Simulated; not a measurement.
A short materials screen. The figure of merit zT = S²σT/(κ_e + κ_L) asks for a large power factor and a small lattice thermal conductivity.

The reference row is Ge. n-type doping of 3e19 cm⁻³, T = 300 K, cubic crystals. Assumed for all rows: τ = 5 fs, κ_L = 2 times the amorphous limit, Lorenz number 2.0×10⁻⁸ WΩ/K².

Computed with a plane-wave PAW program. gap, Seebeck coefficient, power factor at 10 fs: HSE06, rigid bands, constant relaxation time, 300 K; conductivity mass, dilute limit: HSE06, conductivity mass at 300 K from full bands, harmonic mean over directions; summed sound speed, volume per atom: r²SCAN, elastic tensor and relaxed cell. Band-transport values of all rows: cell and atoms relaxed with PBEsol.

Runs started from generated or typed cells of the structure named: 3C-SiC (for some of its values); Ge (for some of its values); YN (for some of its values); ZnSe (for some of its values); Si (for some of its values). Of the phases: the Γ and L minima of Ge lie closer than these levels can tell, and the real crystal has its minimum at L. Spin–orbit coupling is left out unless named; in separate runs it moves the gap by Ge −0.09 eV (r²SCAN), ZnSe −0.12 eV (r²SCAN); it moves the gap of YN by under 0.05 eV.

Working rules: power factor = value at 10 fs × τ/10 fs; σ = power factor/S²; κ = 2 × 0.5567 (v_l + 2v_t)/V^(2/3) + LσT, with LσT = 6.0×10⁻⁴ σ; zT = 0.03 × power factor/κ in these units.

```tsv
crystal	E_g (eV)	S (μV/K)	power factor at 10 fs (μW/(cm·K²))	conductivity mass, dilute limit (mₑ)	v_l + 2v_t (km/s)	V (Å³/atom)	power factor (μW/(cm·K²))	σ (S/cm)	κ total (W/(m·K))	zT
3C-SiC	2.23	−161	7.52	0.29	28.3	10.33	3.760	145.1	11.441	0.010
Ge (diamond type), reference	0.77	−145	14.3	0.12	11.7	22.83	7.150	340	1.823	0.12
YN (rock salt)	1.05	−161	9.10	0.24	17.1	14.67	4.550	175.5	3.282	0.042
ZnSe (zinc blende)	2.50	−45	1.03	0.14	9.3	22.73	0.5150	254.3	1.443	0.011
Si (diamond type)	1.13	−215	14.1	0.27	19.9	20.17	7.050	152.5	3.082	0.069
```

Question: Check the column «κ total (W/(m·K))» against the rules: one row is wrong, and what depends on it inherits the slip. Find and correct it.

Answer: The row of 3C-SiC shows 11.441. From its own inputs, κ = 2 × 0.5567 × 28.3/10.33^(2/3) + 6.0×10⁻⁴ × 145.1 = 6.730 W/(m·K). Carried on: zT = 0.03 × 3.760/6.730 = 0.017. The other rows agree with the rules.

With the correction: In order of zT, highest first: Ge (0.12 ± 0.020), Si (0.069 ± 0.012), YN (0.042 ± 0.0075), 3C-SiC (0.017 ± 0.0031), ZnSe (0.011 ± 0.0018). The ± follows from allowances picked for this note (Seebeck coefficient 5 %, power factor at 10 fs 15 %, summed sound speed 3 %, volume per atom 1 %, 10 % for the model), carried to first order and added in quadrature; ≈ joins neighbours closer than their two ± added in quadrature. On this figure 0 of 4 candidates do clearly better than the reference.

τ and κ_L are assumptions, so zT ranks band structures and softness and predicts no measured value: such a κ_L supposes heavy alloying or nanostructuring, and stiff single crystals conduct many times more. Whether the doping can be reached is untested. Where several phases of a formula are at hand, those over 0.1 eV/atom above the lowest were not drawn (by r²SCAN where it compared them, else by the largest value; a layered or molecular lowest phase counts only with a dispersion term); other phases could lie lower still. The rows are a sample and no shortlist: familiar crystals first, some related and some not, whatever their agreement with measurement; tables with many equal figures were not kept. Limits of the draw: cubic crystals, gap of 0.15 to 3.5 eV, |S| over 40 μV/K, heavy elements only with spin–orbit coupling; no unfamiliar magnets, and cubic perovskites only if shown or known to be stable. As a rule kept out of such tables: 4f compounds, open-shell compounds run without a Hubbard term, cells found unstable in the tests at hand, cells close to a higher symmetry, and runs set to a pressure or over 12 % in volume from the crystal's fullest run.
